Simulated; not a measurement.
The relaxed structure here is a generated cell of TiC: the first start was made by placing the elements on the sites of a structure type, and the end was not matched to a known phase here, so it may be hypothetical. Known forms of TiC include space group No. 225.

The end point of a relaxation of TiC. Space group P6₃/mmc (No. 194), AFLOW prototype AB_hP8_194_ad_f (B_i, as in TiAs). Level of theory: PBE (plane waves to 420 eV, PAW, scalar-relativistic).

```xyz
8
Lattice="3.0454 0.0000 0.0000 -1.5227 2.6374 0.0000 0.0000 0.0000 10.4515" Properties=species:S:1:pos:R:3 pbc="T T T"
Ti     0.0000     1.7582     6.4740
Ti     1.5227     0.8791     1.2482
Ti     1.5227     0.8791     3.9775
Ti     0.0000     1.7582     9.2033
C      0.0000     0.0000     5.2258
C      0.0000     0.0000     0.0000
C      0.0000     1.7582     2.6129
C      1.5227     0.8791     7.8386
```

```json
{
 "volume_per_atom": "10.49 Å³",
 "band_gap": "no gap (metallic)",
 "Density of states at the Fermi level": "about 0.18 states/eV/atom (0.05 eV Fermi–Dirac broadening, 18×18×5 k-mesh)",
 "shortest_distances": "C–Ti 2.16 Å; Ti–Ti 2.73 Å; C–C 3.05 Å",
 "k-mesh": "18×18×5"
}
```

Band energies at high-symmetry points (eV from the Fermi level; labels of this space group; no spin-orbit coupling), from −5 eV up to 1.6 eV:

| point | energies |
|---|---|
| Γ | -3.33 -2.48 -2.48 -2.26 -1.71 -1.71 -0.93 -0.93 -0.16 1.08 1.08 1.11 1.11 1.42 |
| M | -4.76 -3.91 -3.29 -3.05 -2.65 -2.62 -1.87 -1.62 -1.21 -1.14 -1.08 0.26 0.35 1.52 |
| K | -4.04 -4.04 -3.84 -3.82 -3.64 -3.64 -2.52 -2.41 -2.30 -2.30 -1.70 -1.70 1.34 |
| A | -4.63 -4.63 -2.22 -2.22 -2.22 -2.22 -1.02 -1.02 0.03 0.03 0.03 0.03 1.30 1.30 1.30 1.30 |
| L | -3.41 -3.41 -2.94 -2.94 -2.37 -2.37 -1.54 -1.54 -0.39 -0.39 -0.35 -0.35 |
| H | -4.04 -4.04 -3.83 -3.83 -3.65 -3.65 -2.47 -2.47 -2.35 -2.35 -1.66 -1.66 |

No spin polarisation in the result.

The run could not lose the symmetry of its start, so the end can be a saddle point.
